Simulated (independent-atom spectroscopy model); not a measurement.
# Angle-resolved photoemission from 1.4 nm InP on Si

Simulated: angle-resolved photoelectron peak ratio of a uniform film on a substrate, with effective attenuation lengths from TPP-2M inelastic mean free paths (nominal band gaps) corrected for elastic scattering by the single-scattering albedo, Dirac-Hartree-Slater cross sections, magic-angle geometry in the dipole approximation. Angles are from the surface normal. Film InP (4.74 g/cm³) on Si (2.33 g/cm³), photon energy 1486.7 eV, peaks In 3d5/2 (film) and Si 2s (substrate).

Attenuation lengths: 1.99 nm for the film peak in the film, 2.46 nm for the substrate peak in the film and 2.75 nm in the substrate.

The ratio is R = R∞·[1 − exp(−d/(L_f cos θ))]/exp(−d/(L_s cos θ)), with L_f and L_s the first two lengths and R∞ = 3.891 the ratio of the bulk signals, which holds the third.

```tsv
emission angle (°)	film/substrate ratio
0	3.47
10	3.54
20	3.75
30	4.17
40	4.91
45	5.48
50	6.27
55	7.41
```
